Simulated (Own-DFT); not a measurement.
# Which arrangement is lower? C36Si36, 72 atoms

Calculated, not measured: single-point runs of Own-DFT, a retired in-house plane-wave DFT program that no person has reviewed, on unrelaxed cells, without spin or spin-orbit coupling.

Method: PBE; PseudoDojo norm-conserving scalar-relativistic files; cutoff 42 hartree; 4 x 4 x 3 k mesh centred on Gamma; Fermi-Dirac smearing of 0.1 eV.

Caveats: forces on such cells passed a denser k mesh, each cell not checked; stress not checked against mesh or cutoff.

All cells hold the same atoms in the same cell, with vectors in Å (9.248, 0.000, 0.000); (-4.624, 8.009, 0.000); (0.000, 0.000, 10.068). u is the rms random offset of the atoms per axis. E is the free energy of the cell above the lowest run. The arrangements:

- A: 2H SiC
- B: 4H SiC

```
arrangement   u (Å)  E (eV)  P (GPa)
          A  0.0270   0.256     3.71
          A  0.0309   0.830     3.88
          A  0.0320   1.213     4.01
          A  0.0602   8.264     6.28
          A  0.0603   9.455     7.01
          A  0.0615   8.555     6.44
          B  0.0274   0.000     3.61
          B  0.0289   0.358     3.73
          B  0.0303   0.303     3.64
          B  0.0590   7.544     6.00
          B  0.0614   8.693     6.67
          B  0.0632   8.343     6.66
```

Q: once the cost of the random moves is taken out, how do the arrangements rank?

## Working it out

Fit E = a + b u², with one b for all and one a for each arrangement, and with residuals divided by u², since the noise grows with the moves. Then b = 2806 eV/Å², the scatter at u = 0.04 Å is 0.24 eV, and against A:

- B: -0.36 ± 0.10 eV (lower)

The cells share one lattice and weren't relaxed, which can shift such small differences either way.
